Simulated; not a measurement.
Monolayer Sn (flat square-type, P4/mmm in the vacuum cell, 1 atoms) under equal strain ε along x and y, atoms relaxed, the unnamed program at the r²SCAN+D4 level (PAW). Strained cells keep size and symmetry, so buckling is not allowed; words on stability below refer to the unstrained layer.

| ε (%) | tension xx (N/m) |
|---|---|
| -4 | ? |
| -2 | -1.22 |
| 0 | 0.00 |
| 2 | 1.06 |
| 4 | 1.80 |

Q: Fit the shown tensions and predict the withheld one.

A: A parabola gives σ = 0.02 + 56.6ε + (-300)ε² N/m, whose slope estimates C11 + C12. At ε = -0.04 that is -2.72 N/m. The run itself gave -2.73 N/m.

The layer was typed in or built on a layer type; whether it exists free-standing was not checked. It is flat by the symmetry kept. The r²SCAN+D4 relaxation kept the symmetry of its start; whether a distortion lowers the energy is not shown. The pairwise dispersion correction was not fitted to metals. Spin–orbit coupling is left out wherever it is not named.

Potentials: the later of the program's two PAW sets.
